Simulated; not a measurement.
A model phase of Cr is cubic.

Simulated powder pattern, Cu Kα, λ = 1.54184 Å (kinematic, ideal powder, no thermal factors, no anomalous dispersion; the 18 strongest lines at most, above 1 %, up to 2θ = 90°):

```json
[
 {"2θ (°)": "30.39", "I/Imax (%)": "100"},
 {"2θ (°)": "50.69", "I/Imax (%)": "64"},
 {"2θ (°)": "60.26", "I/Imax (%)": "35"},
 {"2θ (°)": "74.51", "I/Imax (%)": "8.6"},
 {"2θ (°)": "82.56", "I/Imax (%)": "13"}
]
```

### Question
Index the lines and give the lattice centring and cell parameters.

### Answer
With 1/d² = (h² + k² + l²)/a², the values of sin²θ stand in the ratios 3 : 8 : 11 : 16 : 19. Centring F, a = 5.0937 Å, b = 5.0937 Å, c = 5.0937 Å, α = 90.00°, β = 90.00°, γ = 90.00°. Lines: 30.39° (111), 50.69° (220), 60.26° (311), 74.51° (400), 82.56° (331). The structure behind the pattern has space group Fd-3m, origin choice 1 (No. 227); the lines alone need not fix it.

Relaxed structure: PBE, not spin-polarised, no dispersion term. These elements were put into this structure type; it need not be a real phase. (spglib and pymatgen; tolerance 0.01 Å.)
